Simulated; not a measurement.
GaN (zinc blende, space group No. 216) under volume change, r²SCAN in a plane-wave PAW code, scaled uniformly.

```
V (Å³/atom)  E − E(relaxed) (meV/atom)  P (GPa)  gap on the k-mesh (eV)
-----------  -------------------------  -------  ----------------------
10.350                            66.8    22.71                    2.80
10.691                            28.1    13.91                    2.58
11.033                             6.7     6.41                    2.37
11.374                             0.0     0.01                    2.17
11.715                             5.9    -5.44                    1.97
12.056                            22.6   -10.08                    1.78
12.398                            48.4   -14.03                    1.59
```

Q: What does a third-order Birch–Murnaghan fit give for V₀, B₀ and B′?

A: V₀ = 11.37 Å³/atom, B₀ = 196 GPa, B′ = 4.3.

Q: How does the gap respond to pressure near equilibrium?

A: dE_g/d ln V ≈ -6.7 eV, so dE_g/dP = −(dE_g/d ln V)/B₀ ≈ 34 meV/GPa (for the gap sampled on this mesh).

Space group F-43m (zinc blende). The r²SCAN relaxation kept the symmetry of its start. Spin–orbit coupling is left out wherever it is not named.

Potentials: the later of the program's two PAW sets.
